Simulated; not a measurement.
Input:

Input:
```yaml
crystal:
  lattice:
    - [0.0, 2.1982152364, 2.1982152364]
    - [2.1982152364, 0.0, 2.1982152364]
    - [2.1982152364, 2.1982152364, 0.0]
  atoms:
    - { symbol: N, position: [0.0, 0.0, 0.0] }
    - { symbol: Ta, position: [0.5, 0.5, 0.5] }
kpoints:
  mp_grid: { grid: [16, 16, 16] }
  band_path:
    path:
      - [[0.0, 0.0, 0.0], [0.5, 0.0, 0.5], [0.625, 0.25, 0.625]]  # Γ-X-U
      - [[0.375, 0.375, 0.75], [0.0, 0.0, 0.0], [0.5, 0.5, 0.5], [0.5, 0.25, 0.75], [0.5, 0.0, 0.5]]  # K-Γ-L-W-X
    npoints: 18
hamiltonian:
  xc: r2scan
  pseudopotentials: { kind: paw }
scf:
  n_extra_bands: 8
  convergence: { dr2_threshold: 0.0000000001 }
  occupations: { method: gaussian, width: 0.05 }
checkpoint: { write: metal.run }
output:
  forces: true
  stress: true
  eigenvalues: true
  cutoff_correction: 700 eV
  dos:
    e_range: [-15.0, 12.0]
    de: 0.05
    nscf_kmesh: { grid: [24, 24, 24] }
    projected: { site_lists: { cell: [N, Ta] } }
```

Output (shortened):

```
Pseudopotential: N, paw, valence charge 5
Pseudopotential: Ta, paw, valence charge 13
Functional definition: r2SCAN
Crystal: 2 atoms, lattice volume = 21.244 Å³
Basis set: ecut = 500 eV, 537 PW (Γ), exchange–correlation on 96×96×96 points (64 copies of the dense FFT grid, shifted against one another)
Bands: 17, of which v1, the nominal top of the filled ones, is band 9 counted from 1 (8 counted from 0)
Symmetry: 48 space group operations
Space group: Fm-3m (ITA 225), of the structure as read, at distance tolerance 2.8e-5 Å
k-points: 145 of 4096
SCF iter   1: F=—  HF=-10330.979281 eV  |F-HF|=—  |Δ(HF+E_count)|=         —  Δρ=7.36e-3  dr2=3.71e-3  dr2_τ=1.33e-1  ethr=1.77e-3  ⟨swp⟩=6.0  Hψ=12940  notcnv=0  defer=36
preconditioner: auto → none
SCF iter   2: F=—  HF=-10331.050920 eV  |F-HF|=—  |Δ(HF+E_count)|=   7.16e-2  Δρ=6.25e-3  dr2=5.34e-3  dr2_τ=3.05e-4  ethr=2.06e-5  ⟨swp⟩=2.0  Hψ=5566  notcnv=0  defer=379
SCF iter   3: F=—  HF=-10331.051351 eV  |F-HF|=—  |Δ(HF+E_count)|=   4.31e-4  Δρ=3.76e-3  dr2=1.05e-3  dr2_τ=2.83e-4  ethr=2.06e-5  ⟨swp⟩=2.0  Hψ=3369  notcnv=0  defer=379
SCF iter   4: F=—  HF=-10331.052020 eV  |F-HF|=—  |Δ(HF+E_count)|=   6.69e-4  Δρ=2.39e-3  dr2=1.29e-3  dr2_τ=9.20e-5  ethr=5.83e-6  ⟨swp⟩=2.5  Hψ=3229  notcnv=0  defer=379
SCF iter   5: F=—  HF=-10331.051729 eV  |F-HF|=—  |Δ(HF+E_count)|=   2.91e-4  Δρ=2.57e-4  dr2=1.39e-5  dr2_τ=7.74e-7  ethr=5.83e-6  ⟨swp⟩=2.0  Hψ=2694  notcnv=0  defer=379
SCF iter   6: F=—  HF=-10331.051732 eV  |F-HF|=—  |Δ(HF+E_count)|=   3.58e-6  Δρ=1.22e-4  dr2=3.67e-6  dr2_τ=1.83e-7  ethr=7.70e-8  ⟨swp⟩=2.2  Hψ=2772  notcnv=0  defer=379
SCF iter   7: F=—  HF=-10331.051733 eV  |F-HF|=—  |Δ(HF+E_count)|=   4.44e-7  Δρ=4.70e-5  dr2=5.23e-7  dr2_τ=2.70e-8  ethr=2.04e-8  ⟨swp⟩=2.1  Hψ=2711  notcnv=0  defer=379
SCF iter   8: F=—  HF=-10331.051732 eV  |F-HF|=—  |Δ(HF+E_count)|=   6.15e-7  Δρ=1.52e-5  dr2=5.21e-8  dr2_τ=2.84e-9  ethr=2.91e-9  ⟨swp⟩=2.2  Hψ=2731  notcnv=0  defer=379
SCF iter  10: F=-10331.051732 eV  HF=-10331.051732 eV  |F-HF|=5.46e-12  |Δ(HF+E_count)|=  2.55e-11  Δρ=1.29e-7  dr2=9.52e-13  dr2_τ=9.55e-13  ethr=1.00e-12  ⟨swp⟩=7.5  Hψ=12025  notcnv=0
SCF 1 converged in 10 iterations: F = -10331.051732 eV  dr2 = 9.52e-13
NSCF: frozen V_eff on 110 k-points
NSCF: frozen V_eff on 413 k-points
SCF converged after 10 iterations
Free energy (F): -10331.051732 eV
Harris-Foulkes:  -10331.051732 eV  (|F-HF|=5.46e-12)
Internal energy: -10331.049932 eV  (E = F + TS)
E sigma→0 (E₀):  -10331.050832 eV
Entropy (-TS):   -0.001800 eV (-0.900 meV/atom)
Estimated correction to a cutoff of 700 eV: -0.005359 eV
Fermi energy:    21.792693 eV
--- Per-component energies (eV) ---
  E_band       = -59.602781
  E_kinetic    = 503.136255
  E_local      = -583.705231  (includes V_loc(G=0)·N_el)
  E_nonlocal   = 59.704626
  E_hartree    = 197.368164
  E_xc         = -265.838200
  E_vxc        = -308.760385  (∫ρ·V_xc dr)
  E_paw        = -8552.300203  (= ΣΔE_a)
  E_vpaw       = -140.673856  (= ΣTr[D̂ρ^β])
  E_aug_tail   = 0.000083  (compensation charges beyond the density's cutoff)
  E_vtau       = 15.959395  (kinetic-family band-sum trace: ∫τ·v_τ [+ j·A + Jᵃ·Aᵃ] dr)
  E_ewald      = -1688.629581
  E_core_change = -0.785845  (= ΣΔE_core)
  E_smearing   = -0.001800  (= −TS)
  E_closure    = 0.000000  (closes the sum)
  Σ components = -10331.051732   (vs F -10331.051732, Δ=0.00e0)
  [band-id]    e_kinetic+e_local+e_nonlocal+2·e_hartree+e_vxc+e_vpaw+e_augmentation_tail+e_vtau = -59.602784   (vs E_band -59.602781, Δ=-2.95e-6)
--- Forces (eV/Å), atoms counted from 1 ---
  atom   1  N      0.00000000     0.00000000     0.00000000
  atom   2  Ta     0.00000000     0.00000000     0.00000000
  max |Σ_I F_I| component: 0.0 eV/Å
--- Stress (GPa, compression-positive) ---
        0.001065       0.000000       0.000000
        0.000000       0.001065       0.000000
        0.000000       0.000000       0.001065
  P = ⅓ Tr σ = 0.0011 GPa (0.011 kbar)
--- Band table (eV; the first three rows and the last of 145) ---
  k-point 0: bands = ["-49.6913", "-15.2796", "-15.2796", "-15.2796", "1.7986", "17.6408", "17.6408", "17.6408", "19.6350", "19.6350", "19.6350", "21.9716", "21.9716", "23.5575", "31.4837", "46.4073", "46.4073"]
  k-point 1: bands = ["-49.6890", "-15.3160", "-15.2828", "-15.2828", "1.8934", "17.1372", "17.3093", "17.3093", "19.7935", "19.7935", "19.8539", "22.3598", "22.3598", "23.8563", "31.7804", "45.0534", "45.7556"]
  k-point 2: bands = ["-49.6825", "-15.4182", "-15.2917", "-15.2917", "2.1673", "16.0847", "16.6029", "16.6029", "20.1719", "20.1719", "20.2005", "23.3213", "23.3213", "24.6238", "32.6004", "42.8678", "44.1777"]
  k-point 144: bands = ["-49.6109", "-15.7989", "-15.7989", "-15.5985", "3.6710", "13.9499", "14.6037", "14.6037", "21.5856", "21.5856", "25.3713", "26.0183", "26.6371", "32.4632", "34.2611", "34.2611", "37.7472"]
```

Cost: around 26 core-seconds (rough) on shared cores.

The r²SCAN relaxation kept the symmetry of its start. The run is not spin-polarised. Spin–orbit coupling is left out wherever it is not named.

Potentials: the later of the program's two PAW sets.

The program is a plane-wave DFT code.
